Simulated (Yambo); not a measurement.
```
CELL_PARAMETERS angstrom
      3.15548     0.00000     0.00000
     -1.57774     2.73272     0.00000
      0.00000     0.00000    28.40000
ATOMIC_POSITIONS crystal
  S  0.66667 0.33333 0.83785
  S  0.66667 0.33333 0.94809
  S  0.33333 0.66667 0.05191
  S  0.33333 0.66667 0.16215
  Mo 0.00000 0.00000 0.89305
  Mo 0.00000 0.00000 0.10695
```

Response from Yambo on PBE (Quantum ESPRESSO, PseudoDojo norm-conserving, 80 Ry, without SOC) bands: 18×18×1 mesh, 72 bands, 2 Ry local-field block, 0.2 eV broadening.

Task: Give the static in-plane polarisability without and with local fields.

Result: 
```json
[
 {"field along": "x", "α(0), independent particles (Å)": "14.7", "α(0), RPA with local fields (Å)": "13.8", "screening length 2πα (Å)": "87.0"}
]
```
Electronic (clamped-ion) response only. PBE gaps are usually too small, which raises these values. Convergence of the RPA response with its 18×18×1 mesh was not tested.

Geometry relaxed with PBE+D3(BJ).
